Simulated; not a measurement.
SiTe (P4/nmm) was relaxed and computed twice (plane waves, PAW), once with PBE+D3(BJ) and once with r²SCAN+D4.

|  | run 1 | run 2 |
|---|---|---|
| cell | a = b = 5.0797 Å, c = 4.2195 Å, α = β = γ = 90.00° | a = b = 5.022 Å, c = 4.005 Å, α = β = γ = 90.00° |
| ΔH_f (eV/atom) | 0.54 | 0.42 |

Task: Which run used which functional?

Result: Run 1 is r²SCAN+D4, run 2 is PBE+D3(BJ).

Typed or built starts, not in the databases checked: SiTe, P4/nmm (Si on 2c, Te on 2a). All cells were relaxed under the symmetry of their starts (and spin orders); stability against distortions was not tested throughout. Spin–orbit coupling is left out wherever it is not named.

Potentials: the later of the program's two PAW sets.

The program is a plane-wave DFT code.

Formation energies count from the lowest solids of the elements computed at the same level, not from gases.
